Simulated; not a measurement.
According to PBEsol (plane waves, PAW), CdTe in the hexagonal phase (P6_222; Cd on 3d, Te on 3c) relaxes to a = 4.523 Å, c = 10.264 Å. Against the elements it lies at -0.30 eV/atom, with no fitted shifts.

The Kohn–Sham gap is 0.09 eV (indirect). The valence maximum lies at A and the conduction minimum at Γ. Gap from PBEsol with spin–orbit coupling: none (metallic). Electrons at the band edge weigh 0.014, 0.051, 0.051 mₑ (principal values). The hole mass is 0.26, 0.26, 0.48 mₑ (principal values).

Without the LO–TO term the highest mode at Γ lies at 169 cm^-1.

The start of the workflow was typed in or built on a structure type; neither database checked (COD, Materials Project) lists it. It is not the phase usual at ambient conditions (space group No. 216). The PBEsol relaxation kept the symmetry of its start; of distortions, only those at the zone centre were tested. Point labels and valley counts follow the cell and symmetry of the run, lower than the named group. The references are the lowest solids computed at this level, not always the standard phases. Spin–orbit coupling is left out wherever it is not named.

Potentials: the earlier of the program's two PAW sets. The files were generated under PBE; for other functionals the program regenerates the frozen cores, and for LDA and PBEsol the local potential too.
